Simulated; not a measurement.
# TiSi₃W and its competing phases

These are results of DFT PBE, scalar-relativistic, plane waves, PAW, not measurements. All cells share a 420 eV cutoff and Γ-centred k meshes spaced at most about 0.3 Å⁻¹ (about 0.25 or finer for metals, 2π included). No spin polarisation.

Energies over the elements count from the elements' standard structures at the same level, with no fitted energy shifts.

Temperature and zero-point effects are left out. These runs have no spin–orbit coupling, which can matter for W.

The competitors are the elements and 12 reference phases of this chemical system (from databases or known types, among them Si2W, Si2W3, Si3W5, SiW, Ti2Si6W, Ti3Si, Ti5Si, Ti5Si3), relaxed at the same level; other known phases may be missing.

The candidate was reached from: random cell.

```cif
data_structure
_symmetry_space_group_name_H-M 'P 1'
_symmetry_Int_Tables_number 1
_cell_length_a 4.5027
_cell_length_b 4.5027
_cell_length_c 4.5027
_cell_angle_alpha 90.000
_cell_angle_beta 90.000
_cell_angle_gamma 90.000
_cell_volume 91.29
loop_
_atom_site_label
_atom_site_type_symbol
_atom_site_fract_x
_atom_site_fract_y
_atom_site_fract_z
_atom_site_occupancy
Ti1 Ti 0.50000 0.50000 0.50000 1
Si1 Si 0.00000 0.50000 0.50000 1
Si2 Si 0.50000 0.00000 0.50000 1
Si3 Si 0.50000 0.50000 0.00000 1
W1 W 0.00000 0.00000 0.00000 1
```

The lowest competing mixture at this composition:

| phase | space group | source | share of atoms | ΔE_f (eV/atom) |
| --- | --- | --- | --- | --- |
| TiSi | Pnma (No. 62) | Materials Project | 0.4000 | -0.774 |
| Si2W | I4/mmm (No. 139) | Materials Project | 0.6000 | -0.339 |

Question: What are the hull's energy here, the candidate's formation energy and its margin?

Answer: The hull lies at -0.513 eV/atom, the weighted sum of the last column. The candidate has 1.414 eV/atom, which is 1.93 eV/atom above it. The candidate matches no cell in the subsets of the Crystallography Open Database and the Materials Project at hand. A phase this far over the hull is unlikely to be made. 
